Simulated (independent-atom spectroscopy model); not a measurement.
X-ray reflectivity of ZrO₂ / Co / La₂O₃ / IrO₂ / SiC

Simulated: specular X-ray reflectivity by Parratt recursion with Névot-Croce roughness and Henke factors; no beam divergence or background; θ is the grazing angle of incidence, not 2θ. Photon energy 8047.8 eV; layers from the top.

```tsv
layer	density (g/cm³)	thickness (nm)	roughness of its top (nm)
ZrO₂	5.47	44.8	0.11
Co	8.01	3.01	0.55
La₂O₃	6.08	25.6	0.74
IrO₂	10.11	6.85	0.3
SiC	3.21	substrate	0.53
```

```
θ (°)  log₁₀ R
 0.06    -0.01
 0.07    -0.01
 0.08    -0.01
 0.09    -0.01
  0.1    -0.01
 0.11    -0.01
 0.12    -0.01
 0.13    -0.02
 0.14    -0.02
 0.15    -0.02
 0.16    -0.02
 0.17    -0.02
 0.18    -0.02
 0.19    -0.03
  0.2    -0.03
 0.21    -0.03
 0.22    -0.03
 0.23    -0.04
 0.24    -0.04
 0.25    -0.04
 0.26    -0.05
 0.27    -0.06
 0.28    -0.06
 0.29    -0.07
  0.3    -0.09
 0.31    -0.12
 0.32    -0.19
 0.33    -0.43
 0.34    -0.53
 0.35    -0.54
 0.36    -0.91
 0.37    -1.22
 0.38    -0.83
 0.39    -0.91
  0.4    -1.11
 0.41    -1.18
 0.42    -1.64
 0.43    -1.81
 0.44    -1.08
 0.45    -0.96
 0.46    -1.24
 0.47    -2.13
 0.48    -1.88
 0.49    -1.60
  0.5    -1.91
 0.51    -2.02
 0.52    -1.45
 0.53    -1.27
 0.54    -1.44
 0.55    -2.13
```

The reflectivity stays below one half from 0.33° on. Away from its ends the grid shows 4 minima deeper than 0.02 in log₁₀ R, and log₁₀ R is -2.1 at 0.55°.
